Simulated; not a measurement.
A run. Input:

Input:
```yaml
crystal:
  lattice:
    - [4.3094275273, 0.0, 0.0]
    - [-2.1547137636, 3.7320737144, 0.0]
    - [0.0, 0.0, 3.6561854538]
  atoms:
    - { symbol: Li, position: [0.0, 0.0, 0.0] }
    - { symbol: C, position: [0.0, 0.3336039085, 0.5] }
    - { symbol: C, position: [0.0, 0.6663960915, 0.5] }
    - { symbol: C, position: [0.6663960915, 0.0, 0.5] }
    - { symbol: C, position: [0.3336039085, 0.0, 0.5] }
    - { symbol: C, position: [0.6663960915, 0.6663960915, 0.5] }
    - { symbol: C, position: [0.3336039085, 0.3336039085, 0.5] }
kpoints:
  mp_grid: { grid: [11, 11, 11] }
  band_path:
    path:
      - [[0.0, 0.0, 0.0], [0.5, 0.0, 0.0], [0.3333333333, 0.3333333333, 0.0], [0.0, 0.0, 0.0], [0.0, 0.0, 0.5], [0.5, 0.0, 0.5], [0.3333333333, 0.3333333333, 0.5], [0.0, 0.0, 0.5]]  # Γ-M-K-Γ-A-L-H-A
      - [[0.5, 0.0, 0.5], [0.5, 0.0, 0.0]]  # L-M
      - [[0.3333333333, 0.3333333333, 0.5], [0.3333333333, 0.3333333333, 0.0]]  # H-K
    npoints: 12
basis: { xc_grid: 2 }
hamiltonian:
  xc: pbesol
  pseudopotentials: { kind: paw }
scf:
  n_extra_bands: 14
  convergence: { dr2_threshold: 0.0000000001 }
  occupations: { method: gaussian, width: 0.05 }
checkpoint: { write: metal.run }
output:
  forces: true
  stress: true
  eigenvalues: true
  cutoff_correction: 700 eV
  dos:
    e_range: [-15.0, 12.0]
    de: 0.05
    nscf_kmesh: { grid: [17, 17, 17] }
    projected: { site_lists: { cell: [C, Li] } }
```

Output (shortened):

```
Pseudopotential: Li, paw, valence charge 3
Pseudopotential: C, paw, valence charge 4
Functional definition: PBEsol
Crystal: 7 atoms, lattice volume = 58.803 Å³
Basis set: ecut = 420 eV, 1147 PW (Γ), exchange–correlation on 60×60×50 points (8 copies of the dense FFT grid, shifted against one another)
Bands: 28, of which v1, the nominal top of the filled ones, is band 14 counted from 1 (13 counted from 0)
Symmetry: 24 space group operations
Space group: P6/mmm (ITA 191), of the structure as read, at distance tolerance 3.9e-5 Å
k-points: 96 of 1331
SCF iter   1: F=—  HF=-1683.405271 eV  |F-HF|=—  |Δ(HF+E_count)|=         —  Δρ=4.13e-3  dr2=1.06e-2  ethr=1.77e-3  ⟨swp⟩=5.9  Hψ=12231  notcnv=0  defer=385
preconditioner: auto → none
SCF iter   2: F=—  HF=-1683.402176 eV  |F-HF|=—  |Δ(HF+E_count)|=   3.09e-3  Δρ=1.46e-3  dr2=5.04e-4  ethr=3.94e-5  ⟨swp⟩=2.8  Hψ=4394  notcnv=0  defer=611
preconditioner: auto → LDOS
SCF iter   3: F=—  HF=-1683.402532 eV  |F-HF|=—  |Δ(HF+E_count)|=   3.56e-4  Δρ=3.31e-4  dr2=5.15e-5  ethr=1.87e-6  ⟨swp⟩=2.2  Hψ=3287  notcnv=0  defer=611
SCF iter   4: F=—  HF=-1683.402522 eV  |F-HF|=—  |Δ(HF+E_count)|=   1.08e-5  Δρ=6.82e-5  dr2=2.98e-6  ethr=1.91e-7  ⟨swp⟩=2.0  Hψ=2935  notcnv=0  defer=611
SCF iter   5: F=—  HF=-1683.402522 eV  |F-HF|=—  |Δ(HF+E_count)|=   6.98e-7  Δρ=1.08e-5  dr2=1.20e-7  ethr=1.11e-8  ⟨swp⟩=2.1  Hψ=3001  notcnv=0  defer=611
SCF iter   6: F=—  HF=-1683.402522 eV  |F-HF|=—  |Δ(HF+E_count)|=   3.74e-8  Δρ=1.24e-6  dr2=7.82e-10  ethr=4.44e-10  ⟨swp⟩=2.3  Hψ=3175  notcnv=0  defer=611
SCF iter   7: F=-1683.402522 eV  HF=-1683.402522 eV  |F-HF|=1.09e-11  |Δ(HF+E_count)|=  6.69e-10  Δρ=1.54e-7  dr2=1.19e-11  ethr=1.00e-12  ⟨swp⟩=10.3  Hψ=12587  notcnv=0
SCF 1 converged in 7 iterations: F = -1683.402522 eV  dr2 = 1.19e-11
NSCF: frozen V_eff on 111 k-points
NSCF: frozen V_eff on 297 k-points
SCF converged after 7 iterations
Free energy (F): -1683.402522 eV
Harris-Foulkes:  -1683.402522 eV  (|F-HF|=1.09e-11)
Internal energy: -1683.401369 eV  (E = F + TS)
E sigma→0 (E₀):  -1683.401946 eV
Entropy (-TS):   -0.001153 eV (-0.165 meV/atom)
Estimated correction to a cutoff of 700 eV: -0.022859 eV
Fermi energy:    8.602410 eV
--- Per-component energies (eV) ---
  E_band       = -115.069976
  E_kinetic    = 571.528007
  E_local      = -1023.479595  (includes V_loc(G=0)·N_el)
  E_nonlocal   = 129.735703
  E_hartree    = 316.121533
  E_xc         = -298.301097
  E_vxc        = -371.612190  (∫ρ·V_xc dr)
  E_paw        = -592.485079  (= ΣΔE_a)
  E_vpaw       = -53.484990  (= ΣTr[D̂ρ^β])
  E_aug_tail   = 0.000051  (compensation charges beyond the density's cutoff)
  E_ewald      = -786.647495
  E_core_change = 0.126603  (= ΣΔE_core)
  E_smearing   = -0.001153  (= −TS)
  E_closure    = 0.000000  (closes the sum)
  Σ components = -1683.402522   (vs F -1683.402522, Δ=0.00e0)
  [band-id]    e_kinetic+e_local+e_nonlocal+2·e_hartree+e_vxc+e_vpaw+e_augmentation_tail = -115.069948   (vs E_band -115.069976, Δ=2.78e-5)
--- Forces (eV/Å), atoms counted from 1 ---
  atom   1  Li     0.00000000     0.00000000     0.00000000
  atom   2  C     -0.00005493     0.00009514     0.00000000
  atom   3  C      0.00005493    -0.00009514     0.00000000
  atom   4  C     -0.00010986     0.00000000     0.00000000
  atom   5  C      0.00010986     0.00000000     0.00000000
  atom   6  C     -0.00005493    -0.00009514     0.00000000
  atom   7  C      0.00005493     0.00009514     0.00000000
  max |Σ_I F_I| component: 4.63e-18 eV/Å
--- Stress (GPa, compression-positive) ---
        0.003555       0.000000       0.000000
        0.000000       0.003555       0.000000
        0.000000       0.000000       0.007752
  P = ⅓ Tr σ = 0.0050 GPa (0.050 kbar)
--- Band table (eV; the first three rows and the last of 96) ---
  k-point 0: bands = ["-38.3430", "-12.1927", "-5.4789", "-5.4789", "-5.1710", "-5.1710", "-3.3902", "-3.1119", "-0.0894", "4.2850", "4.2850", "7.2194", "7.2194", "7.5676", "7.5676", "10.0150", "14.9896", "14.9896", "15.8505", "15.8505", "16.5325", "18.0918", …
  k-point 1: bands = ["-38.3428", "-12.1841", "-5.4675", "-5.4675", "-5.1625", "-5.1625", "-3.3949", "-3.1060", "-0.1946", "4.2868", "4.2868", "7.0836", "7.0836", "7.4787", "7.4787", "10.2980", "15.0753", "15.0753", "16.0580", "16.0580", "16.5625", "18.3155", …
  k-point 2: bands = ["-38.3424", "-12.1609", "-5.4366", "-5.4366", "-5.1394", "-5.1394", "-3.4063", "-3.0897", "-0.4622", "4.2917", "4.2917", "6.7480", "6.7480", "7.2517", "7.2517", "11.0910", "15.1957", "15.1957", "16.6470", "16.7351", "16.7351", "17.4154", …
  k-point 95: bands = ["-38.3407", "-9.8888", "-9.6015", "-9.0094", "-3.0561", "-1.8894", "-1.8562", "1.3540", "1.3683", "1.4777", "1.5989", "1.6578", "2.1458", "10.3664", "11.5583", "11.8221", "14.2698", "14.6793", "14.8212", "16.4899", "16.8579", "18.5587", …
```

Cost: very roughly 40 core-seconds on shared cores.

The first step of the workflow began from a Materials Project structure, measured or hypothetical; the Crystallography Open Database copy checked does not list it. Whether it is the stable phase at ambient conditions was not checked. The cell was relaxed with PBEsol under the symmetry of its start; of distortions, only those at the zone centre were tested.

Potentials: the later of the program's two PAW sets.

The program is a plane-wave DFT code.
